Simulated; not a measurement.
In r²SCAN in a plane-wave PAW code, NiSe in the trigonal phase (R3m; Ni on 9b, Se on 9b) relaxes to a = 9.945 Å, c = 3.318 Å. Against the elements it lies at -0.33 eV/atom, with no fitted shifts.

Electronic character: metallic (no gap).

The first step of the workflow began from a Materials Project structure, measured or hypothetical; the Crystallography Open Database copy checked does not list it. COD files the formula under space group No. 194, so this cell is another polymorph or a model. Its standing as an ambient phase is unchecked. The r²SCAN relaxation kept the symmetry of its start; whether a distortion lowers the energy is not shown. The run is not spin-polarised. The references are the lowest solids computed at this level, not always the standard phases. Spin–orbit coupling is left out wherever it is not named.

Potentials: the later of the program's two PAW sets.
